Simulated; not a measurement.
IrO$_{2}$ (space group Pa-3)

```xyz
12
Lattice="4.8265 0.0000 0.0000 0.0000 4.8265 0.0000 0.0000 0.0000 4.8265" Properties=species:S:1:pos:R:3 pbc="T T T"
Ir     2.4133     2.4133     0.0000
Ir     0.0000     2.4133     2.4133
Ir     0.0000     0.0000     0.0000
Ir     2.4133     0.0000     2.4133
O      0.7262     4.1003     1.6870
O      4.1003     0.7262     3.1395
O      1.6870     0.7262     4.1003
O      3.1395     4.1003     0.7262
O      3.1395     3.1395     3.1395
O      1.6870     1.6870     1.6870
O      4.1003     1.6870     0.7262
O      0.7262     3.1395     4.1003
```

The slice is a {100} plane (indices of the conventional cell) through the point (0.850, 0.350, 0.150) (fractional), spanned by u = [100] and v = [010] in vectors of this cell: u (4.83 Å) and v (4.83 Å, at 90° to u). It covers one period; positions are fractions (u, v).

Calculation: LDA (plane waves to 420 eV, PAW, scalar-relativistic). k mesh 8×8×8. Inside the PAW spheres the values are not all-electron values, and peaks at nuclei hang on which shells count as valence. IrO2 is run without spin polarisation and with no Hubbard U. IrO2 was relaxed with its symmetry unable to fall. Spin-orbit coupling is left out, though Ir is heavy. This structure of IrO2 comes from the Materials Project and wasn't matched to a measured cell, so whether it has been observed is unchecked; the measured ambient cells at hand have space group No. 136.

Task: Sketch the valence electron density on this plane as a map.

Result: 
```
|9987532100122333333333345789|
|9886532100112233322222235688|
|7765432110111222221111124567|
|6654432211111111110000113455|
|4444443322110000000000012234|
|4444554432110000000000001223|
|3455665543210000000000111123|
|4566776543210000000112222223|
|4567776654211000001233433333|
|4567776654321000012345555444|
|4567776554321000123467777654|
|4556665544321000124578988765|
|4445555544321100134689999865|
|4344444444321100135689999865|
|3333333333321000134689999864|
|3222223333221001134678998754|
|2111112222111011234567777543|
|1000011111111112233455665432|
|0000000000001123334444444321|
|0000000000001233455544433211|
|1100000000011234566654432211|
|2211100000012345667765432222|
|4332210000012345677776543333|
|5554321000012345677776544455|
|7765421000122345667765544567|
|9886531000123345566665445688|
|9987532100123344555554446789|
|9997542100123344444443446799|
```
Scale: ten equal steps from -1.06 (start of '0') to 0.88 (end of '9'), in the order '0123456789'. Values: log₁₀ of the valence density in e/Å³. The map has 28 points along u (one character each, u = 0 at the left) and 28 along v (v = 0 in the bottom row). The scale is logarithmic, as a density can span decades between atoms and voids.
